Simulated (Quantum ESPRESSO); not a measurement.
## Kohn-Sham bands of MoSe$_{2}$ monolayer

```
MoSe2
1.0
    3.32604     0.00000     0.00000
   -1.66302     2.88044     0.00000
    0.00000     0.00000    17.30606
Mo Se
1 2
Direct
  0.00000   0.00000   0.00000
  0.66667   0.33333   0.90448
  0.66667   0.33333   0.09552
```

Cell from Materials Project (mp-1018807), symmetrised, no further relaxation. Level: PBEsol, no spin polarisation, no spin-orbit coupling; pw.x of Quantum ESPRESSO at 69 Ry with PseudoDojo potentials, 12×12×1 k-points, Wannier90. Density: 12×12×1 mesh, cold smearing 0.01 Ry. The layer is cut from the bulk entry, unrelaxed, and repeats every 17.3 Å along c. Spin-orbit coupling, left out, would split the p-like bands by a few tenths of an eV.

Energies are relative to the valence-band maximum; weights are on the orthonormalised atomic waves of the pseudopotential files, averaged over the group. 46 electrons a cell are treated as valence.

```tsv
bands	from (eV)	to (eV)	filling	weight on atomic waves
1	-60.74	-60.72	filled	[?]
2–11	-47.44	-47.36	filled	[?]
12–14	-34.99	-34.75	filled	[?]
15–16	-14.18	-12.09	filled	[?]
17–23	-5.62	0.00	filled	[?]
24–27	1.42	4.36	empty	[?]
```

**Question.** Which atomic shells make up each group?

**Answer.** 
- 1, weight on atomic waves: Mo 4s 97 %
- 2–11, weight on atomic waves: Se 3d 100 %
- 12–14, weight on atomic waves: Mo 4p 99 %
- 15–16, weight on atomic waves: Se 4s 81 %, Mo 4d 8 %, Mo 5s 7 %
- 17–23, weight on atomic waves: Se 4p 59 %, Mo 4d 35 %
- 24–27, weight on atomic waves: Mo 4d 55 %, Se 4p 38 %

The Kohn-Sham gap over both meshes and the path is 1.42 eV.
